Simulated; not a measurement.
Sc (hcp (Mg type), P6_3/mmc) at seven volumes, DFT-r²SCAN with PAW potentials, shape and atoms relaxed at each. One row is withheld.

```
V (Å³/atom)  P (GPa)
-----------  -------
22.744          6.27
23.493          3.90
24.243          1.82
24.993          0.00
25.743         -1.60
26.492         -3.00
27.242             ?
```

### Question
Fit the shown pressures and predict the withheld one.

### Answer
Third-order Birch–Murnaghan: P = (3/2)B₀(x^(7/2) − x^(5/2))[1 + (3/4)(B′ − 4)(x − 1)] with x = (V₀/V)^(2/3). Least squares on the six rows gives V₀ = 24.993 Å³/atom, B₀ = 56.82 GPa, B′ = 3.37. At V = 27.242, x = 0.9442 and P = -4.23 GPa. The run itself gave -4.23 GPa.

The cell was relaxed with r²SCAN under the symmetry of its start. Spin order of the final state: ferromagnetic, chosen from 5 collinear starts compared on coarse meshes (ties went to the first, and starts can fall back to one state), not a proven ground state. Real scandium is paramagnetic, with no ordered moment: the ferromagnetism is r²SCAN's error, and the pressures and fit belong to that state. Other orbital occupations within this spin state were not tried.

Potentials: the earlier of the program's two PAW sets.
